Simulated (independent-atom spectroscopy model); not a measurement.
X-ray reflectivity of CuO / MoS₂ / Al₂O₃

Model calculation of the specular X-ray reflectivity by Parratt recursion with Névot-Croce roughness and Henke factors; no beam divergence or background; θ is the grazing angle of incidence, not 2θ. Photon energy 8047.8 eV; layers from the top.

```
layer  density (g/cm³)  thickness (nm)  roughness of its top (nm)
  CuO             5.42            20.5                       0.75
 MoS₂             4.69            1.81                        0.6
Al₂O₃             3.95       substrate                       0.28
```

(θ (°), log₁₀ R): (0.090, 0.00), (0.130, -0.01), (0.170, -0.01), (0.210, -0.01), (0.250, -0.02), (0.290, -0.05), (0.330, -0.33), (0.370, -1.25), (0.410, -1.31), (0.450, -1.43), (0.490, -1.89), (0.530, -2.23), (0.570, -2.13), (0.610, -2.20), (0.650, -2.51), (0.690, -2.87), (0.730, -2.84), (0.770, -2.79), (0.810, -2.94), (0.850, -3.27), (0.890, -3.48), (0.930, -3.39), (0.970, -3.39), (1.010, -3.58), (1.050, -3.89), (1.090, -3.99), (1.130, -3.92), (1.170, -3.97), (1.210, -4.18), (1.250, -4.44), (1.290, -4.46), (1.330, -4.43), (1.370, -4.54), (1.410, -4.79), (1.450, -4.96), (1.490, -4.90), (1.530, -4.92), (1.570, -5.13), (1.610, -5.45), (1.650, -5.46), (1.690, -5.32), (1.730, -5.39), (1.770, -5.73), (1.810, -6.23), (1.850, -5.94), (1.890, -5.72), (1.930, -5.82), (1.970, -6.32), (2.010, -7.33), (2.050, -6.37), (2.090, -6.09), (2.130, -6.21), (2.170, -6.79), (2.210, -8.13), (2.250, -6.71), (2.290, -6.45), (2.330, -6.57), (2.370, -7.08), (2.410, -7.59), (2.450, -6.98)

The reflectivity stays below one half from 0.33° on. Away from its ends the grid shows 11 minima deeper than 0.02 in log₁₀ R, and log₁₀ R is -7.0 at 2.45°.
